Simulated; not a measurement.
In the unnamed program at the PBE level (PAW), LaAsO₄ in the monoclinic phase (P2_1/c; Pearson symbol mP24) relaxes to a = 6.838 Å, b = 7.298 Å, c = 8.503 Å, β = 126.1°. As has 4 nearest neighbours from 1.70 Å (tetrahedral). Against the elements it lies at -2.34 eV/atom, with no fitted shifts.

The Kohn–Sham gap is 4.15 eV (indirect).

The workflow started from a Materials Project entry (that database holds measured and hypothetical structures alike); the Crystallography Open Database copy checked does not list it. Its standing as an ambient phase is unchecked. Symmetry was held in the PBE relaxation; its stability against distortions is not shown here. The references are the lowest solids computed at this level, not always the standard phases (solids in place of the gases). Scalar-relativistic: spin–orbit coupling is off unless named, which matters more the heavier the elements.

Potentials: the earlier of the program's two PAW sets.
